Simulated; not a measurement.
Is this NiGe₂ stable against decomposition?

Theory: DFT PBE, scalar-relativistic, plane waves, PAW. Settings: cutoff 420 eV, Γ-centred meshes spaced at most about 0.3 Å⁻¹, and about 0.25 Å⁻¹ or finer for metals (2π included), Gaussian smearing. No spin polarisation.

Energies over the elements count from the elements' standard structures at the same level, with no fitted energy shifts.

All energies are static (0 K, no zero-point motion).

The competitors are the elements and 8 reference phases of this chemical system (from databases or known types: Ni19Ge12, Ni2Ge, Ni3Ge, Ni5Ge3, Ni7Ge4, NiGe, NiGe2, NiGe3), relaxed at the same level; other known phases may be missing.

The candidate was reached from: random cell.

```cif
data_structure
_symmetry_space_group_name_H-M 'P 1'
_symmetry_Int_Tables_number 1
_cell_length_a 3.6895
_cell_length_b 3.6895
_cell_length_c 4.5081
_cell_angle_alpha 90.000
_cell_angle_beta 90.000
_cell_angle_gamma 90.000
_cell_volume 61.37
loop_
_atom_site_label
_atom_site_type_symbol
_atom_site_fract_x
_atom_site_fract_y
_atom_site_fract_z
_atom_site_occupancy
Ni1 Ni 0.00000 0.00000 0.00000 1
Ge1 Ge 0.00000 0.00000 0.50000 1
Ge2 Ge 0.50000 0.50000 0.50000 1
```

The lowest competing mixture at this composition:

| phase | space group | source | share of atoms | ΔE_f (eV/atom) |
| --- | --- | --- | --- | --- |
| Ge | - | element | 0.3333 | -0.0032 |
| NiGe | Pnma (No. 62) | Materials Project | 0.6667 | -0.306 |

The lowest database cell of Ge (-0.0032) lies slightly below the reference, hence the non-zero entry.

Q: What are the hull's energy here, the candidate's formation energy and its margin?

A: The hull lies at -0.205 eV/atom, the weighted sum of the last column. The candidate has 0.669 eV/atom, which is 0.87 eV/atom above it. The candidate matches no cell in the subsets of the Crystallography Open Database and the Materials Project at hand. The margin is far too high for a likely synthesis. It holds Ge–Ge nets (shortest 2.61 Å).
